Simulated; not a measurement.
HfGeN$_{4}$Si:
```yaml
crystal:
  lattice:
    - [3.07844, 0.00000, 0.00000]
    - [-1.53922, 2.66601, 0.00000]
    - [0.00000, 0.00000, 40.00000]
  atoms:
    - { symbol: N, position: [0.66667, 0.33333, 0.41257] }
    - { symbol: Si, position: [0.00000, 0.00000, 0.42388] }
    - { symbol: N, position: [0.00000, 0.00000, 0.46740] }
    - { symbol: Hf, position: [0.33333, 0.66667, 0.49727] }
    - { symbol: N, position: [0.66667, 0.33333, 0.52689] }
    - { symbol: Ge, position: [0.66667, 0.33333, 0.57317] }
    - { symbol: N, position: [0.00000, 0.00000, 0.58743] }
```
Free-standing layer in the xy plane with vacuum along z and no interaction between images.

Relaxed with r²SCAN+D4.

All from the unnamed program at the r²SCAN+D4 level (PAW), unless another level is named. Give the HSE06 gap on the r²SCAN+D4 cell.

2.35 eV.

Give the electron affinity (Kohn–Sham).

4.87 eV from the vacuum level above the layer (towards +z), 4.91 eV from the one below it.

Give the hole effective mass without spin–orbit coupling, in the valley at Γ.

band 1: 0.97 mₑ; band 2: 0.30 mₑ.

Space group P3m1 (Janus MA2Z4-type). The layer was typed in or built on a layer type; whether it exists free-standing was not checked. The r²SCAN+D4 relaxation kept the symmetry of its start; its stability against distortions is not shown here. The run is not spin-polarised. Scalar-relativistic: spin–orbit coupling is off unless named, which matters more the heavier the elements.

Potentials: the later of the program's two PAW sets.
